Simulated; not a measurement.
**LuIn₂Si₂, settings compared**

Input:

```yaml
crystal:
  lattice:
    - [4.47901135, 0.00811221, -0.03228037]
    - [-2.23247993, 3.89866195, -0.00841973]
    - [-0.05133133, -0.04509569, 7.08138801]
  atoms:
    - { symbol: In, position: [0.249686, 0.599724, 0.599259] }
    - { symbol: In, position: [0.645859, 0.317995, 0.395613] }
    - { symbol: Lu, position: [0.977426, 0.96811, 0.963922] }
    - { symbol: Si, position: [0.303636, 0.741363, 0.303836] }
    - { symbol: Si, position: [0.591831, 0.256714, 0.747342] }
kpoints:
  mp_grid: { grid: [5, 5, 3], shift: [0.0, 0.5, 0.0] }
magnetization:
  spin_polarized: false
scf:
  occupations: { method: gaussian, width: 0.0165 }
hamiltonian:
  pseudopotentials: { kind: paw }
  xc: pbe
basis:
  ecutwfc: 420
output:
  forces: true
  stress: true
  eigenvalues: true
```

The command:

```bash
dft run input.yaml --threads 1 --pin off --max-ram 2560MiB --backend cpu --events-out ev --progress --plain --runs-dir out
```

Origin of the cell: a known structure type with other elements, at an estimated volume, so it need not be a known compound.

Output of this run (shortened):

```
SCF iter   1: F=—  HF=-27196.823078 eV  Δρ=2.91e-3  dr2=4.21e-2
SCF iter   2: F=—  HF=-27196.823536 eV  Δρ=1.73e-3  dr2=1.47e-2  defer=58
SCF iter   3: F=—  HF=-27196.821563 eV  Δρ=6.80e-4  dr2=1.44e-3  defer=68
SCF iter   4: F=—  HF=-27196.821081 eV  Δρ=4.66e-4  dr2=4.75e-4  defer=68
SCF iter   5: F=—  HF=-27196.820943 eV  Δρ=2.16e-4  dr2=1.39e-4  defer=68
SCF iter   6: F=—  HF=-27196.820920 eV  Δρ=8.42e-5  dr2=1.81e-5  defer=68
SCF iter   7: F=—  HF=-27196.820904 eV  Δρ=3.43e-5  dr2=1.68e-6  defer=68
SCF iter   8: F=—  HF=-27196.820904 eV  Δρ=1.33e-5  dr2=3.24e-7  defer=68
SCF iter   9: F=-27196.820904 eV  HF=-27196.820904 eV  Δρ=4.69e-6  dr2=3.28e-8
SCF 1 converged in 9 iterations: F = -27196.820904 eV  dr2 = 3.28e-8
SCF converged after 9 iterations
Free energy (F): -27196.820904 eV
Harris-Foulkes:  -27196.820904 eV  (|F-HF|=2.43e-8)
Internal energy: -27196.820506 eV  (E = F + TS)
E sigma→0 (E₀):  -27196.820705 eV
Entropy (-TS):   -0.000398 eV (-0.080 meV/atom)
Fermi energy:    9.927778 eV
--- Per-component energies (eV) ---
  E_band       = -166.690317
  E_kinetic    = 984.747645
  E_local      = -10405.393231  (includes V_loc(G=0)·N_el)
  E_nonlocal   = 1363.321609
  E_hartree    = 4347.891491
  E_xc         = -760.821291
  E_vxc        = -552.428215  (∫ρ·V_xc dr)
  E_paw        = -16706.184554  (= ΣΔE_a)
  E_vpaw       = -252.712447  (= ΣTr[D̂ρ^β])
  E_aug_tail   = 0.000099  (compensation charges beyond the density's cutoff)
  E_ewald      = -6020.382273
  E_smearing   = -0.000398  (= −TS)
  Σ components = -27196.820904   (vs F -27196.820904, Δ=0.00e0)
--- Forces (eV/Å), atoms counted from 1 ---
  atom   1  In     0.973885    -1.229930     7.301401
  atom   2  In    -0.897187     2.240701    -2.206467
  atom   3  Lu    -0.145904    -0.221395     0.420063
  atom   4  Si     0.016173    -1.241631    -7.622553
  atom   5  Si     0.053039     0.452288     2.107623
  max |Σ_I F_I| component: 6.67e-5 eV/Å
--- Stress (GPa, compression-positive) ---
        1.039923       3.448317       0.938374
        3.448317       8.196156      -0.412688
        0.938375      -0.412686      17.366229
  P = ⅓ Tr σ = 8.8674 GPa (88.674 kbar)
```

The same input was run again with these changes:

1. `scf.initial_density.chi_scale` default → 0.1
2. `accuracy` default → medium
3. `scf.occupations.width` 0.0165 → default; `scf.occupations.method` gaussian → tetrahedron_uncorrected; `hamiltonian.pseudopotentials` { kind: paw } → { kind: nc, accuracy: standard }; `kpoints.mp_grid.grid` [5, 5, 3] → [8, 8, 4]
4. `total_charge` default → 10; `scf.max_iter` default → 60

```
 run        end  SCF iterations  P (GPa)  max force component (eV/Å)  moment (μB)  ΔE(σ→0) (meV/atom)
base  converged               9     8.87                       7.623            –                   0
   1  converged              10     8.87                       7.622            –                0.00
   2  converged               9     8.87                       7.623            –                0.00
   3  converged              27     3.91                       7.219            –                   –
   4  converged              16        –                       8.405            –                   –
```

Energies are compared only where functional, datasets, charge and starting cell are the same.

Not properties of the system: run 4 (a charge that the system can't hold).

Caveats of the base run: no moments, though an odd count or open d shells may carry them; no spin-orbit coupling, though heavy elements are present; the given cell is far from equilibrium, with atoms too close or a volume far off; the k mesh is coarse if the cell is a metal.

Run 3: the cutoff lies below the datasets' advice.
Run 4: charged cell with a uniform background, whose pressure depends on convention.

The base run ran for 17 s of wall time on 1 CPU thread(s) of a shared host, from the program's own first density.
